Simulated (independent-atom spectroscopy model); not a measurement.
Monte Carlo simulation with 6000 electron tracks, free-atom Dirac elastic cross sections and the Joy-Luo stopping power; no straggling, secondaries or channelling. Densities come from database cells, mostly DFT-relaxed, and some compounds are hypothetical. Beam energy 2 keV, normal incidence.

Question: Which material comes closest to a target of 54 for depth holding 99 % of tracks (nm)?
A. LuSiRu (9.909 g/cm³)
B. Ga₂I₃ (4.371 g/cm³)
C. Ce₂NiGe₃ (7.232 g/cm³)
D. Dy₂Al₃Si₂ (5.816 g/cm³)

Answer: D. The values are LuSiRu 34; Ce₂NiGe₃ 42; Dy₂Al₃Si₂ 53; Ga₂I₃ 72.

Cost: 4 timed runs behind this (inputs of 7 to 20 atoms) needed 0.99 to 1.6 s of wall time each, on one thread of Intel Xeon at 2.6 GHz (Ice Lake). The hosts were shared with other jobs.
